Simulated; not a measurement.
TiPbO₃:
```
CELL_PARAMETERS angstrom
      3.85877     0.00000     0.00000
      0.00000     3.85877     0.00000
      0.00000     0.00000     4.26962
ATOMIC_POSITIONS crystal
  Ti 0.50000 0.50000 0.58316
  Pb 0.00000 0.00000 0.12350
  O  0.00000 0.50000 0.49396
  O  0.50000 0.00000 0.49396
  O  0.50000 0.50000 0.99563
```

Cartesian axes are those of the cell as given.

### Question
Give the proper piezoelectric stress tensor with relaxed ions from the unnamed program at the PBEsol level (PAW).

### Answer
In C/m², rows x, y, z, Voigt columns; mesh uncertainty up to 0.02.
```
0.00  0.00  0.00  0.00  3.97  0.00
0.00  0.00  0.00  3.97  0.00  0.00
1.69  1.69  3.67  0.00  0.00  0.00
```

The elastic tensor of the same run (GPa):

```
 239   103  71.9   0.0   0.0   0.0
 103   239  71.9   0.0   0.0   0.0
71.9  71.9  42.3   0.0   0.0   0.0
 0.0   0.0   0.0  54.6   0.0   0.0
 0.0   0.0   0.0   0.0  54.6   0.0
 0.0   0.0   0.0   0.0   0.0  99.4
```

### Question
Convert to strain constants d = e·S.

### Answer
In pC/N:
```
  0.0    0.0    0.0    0.0   72.7    0.0
  0.0    0.0    0.0   72.7    0.0    0.0
-46.5  -46.5  245.1    0.0    0.0    0.0
```

Space group P4mm. The cell was relaxed with PBEsol under the symmetry of its start; of distortions, only those at the zone centre were tested. The run is not spin-polarised. Spin–orbit coupling is left out wherever it is not named.

Potentials: the earlier of the program's two PAW sets. The files were generated under PBE; for other functionals the program regenerates the frozen cores, and for LDA and PBEsol the local potential too.
